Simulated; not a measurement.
A starting guess for CdSiN$_{2}$:

```
CELL_PARAMETERS angstrom
      1.56888     0.90579     5.19487
     -1.56888     0.90579     5.19487
      0.00000    -1.81159     5.19487
ATOMIC_POSITIONS crystal
  Cd 0.00000 0.00000 0.00000
  Si 0.50000 0.50000 0.50000
  N  0.75853 0.75853 0.75853
  N  0.24147 0.24147 0.24147
```

Problem. What pressure and largest force component does PBEsol (plane waves, PAW) find here?

Solution. -17.4 GPa and 3.48 eV/Å.

Problem. Cell and atoms are relaxed under the start's symmetry. What changes?

Solution. The volume shrinks by 10.5 % and the energy changes by -381 meV/atom; space group R-3m. Structure at the end of this relaxation, on a 9×9×9 k-mesh:
```
CELL_PARAMETERS angstrom
      1.44697     0.83541     5.46550
     -1.44697     0.83541     5.46550
      0.00000    -1.67082     5.46550
ATOMIC_POSITIONS crystal
  Cd 0.00000 0.00000 0.00000
  Si 0.50000 0.50000 0.50000
  N  0.77374 0.77374 0.77374
  N  0.22626 0.22626 0.22626
```

The start of the workflow was typed in or built on a structure type; neither database checked (COD, Materials Project) lists it. Whether it is the stable phase at ambient conditions was not checked. Symmetry was held in the PBEsol relaxation; its stability against distortions is not shown here.

Potentials: the earlier of the program's two PAW sets. The files were generated under PBE; for other functionals the program regenerates the frozen cores, and for LDA and PBEsol the local potential too.
